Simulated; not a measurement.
From formation energies to a reaction energy: BeCd3S2

The calculation used an electronic-structure code, DFT PBE, scalar-relativistic, plane waves, PAW. Settings: cutoff 420 eV, Γ-centred meshes spaced at most about 0.3 Å⁻¹, and about 0.25 Å⁻¹ or finer for metals (2π included), Gaussian smearing. No spin polarisation.

The zero of energy is the elements' standard structures at the same level; no fitted shifts are applied.

All energies are static (0 K, no zero-point motion). Weakly bound directions are ill-defined at this level, which has no dispersion term (BeCd3S2 P-4m2). The reference form of S is held partly by dispersion forces, which this level lacks.

A trial structure of BeCd3S2 (reached from: Li3MnAs2 type (P-4m2); relaxed: space group P-4m2 (No. 115), a = 4.114 Å, c = 9.442 Å) has a formation energy of -0.087 eV/atom. At its composition the lowest mixture among the elements and 4 reference phases computed alike (others may be missing) consists of these:

```
       phase   source  ΔE_f (eV/atom)
  Cd (solid)  element          -0.006
 BeS (F-43m)      COD          -1.070
CdS (P6_3mc)      COD          -0.660
```

The lowest database cell of Cd (-0.006) lies slightly below the reference, hence the non-zero entry.

Question: Write the balanced decomposition and find its energy per atom, per formula unit and per mole of formula units.

Answer: Balancing Be, Cd and S gives BeCd3S2 → 2 Cd + BeS + CdS. The left side holds 6 atoms, and the products take 2/6 (Cd), 2/6 (BeS) and 2/6 (CdS) of them. The mixture therefore lies at 2/6 × (-0.006) + 2/6 × (-1.070) + 2/6 × (-0.660) = -0.579 eV/atom. The reaction energy is -0.579 − (-0.087) = -0.492 eV/atom. Times 6 atoms that is -2.952 eV per BeCd3S2, and times 96.485 it is -285 kJ per mole of BeCd3S2. Decomposition is downhill, so the trial structure is unstable against this mixture.
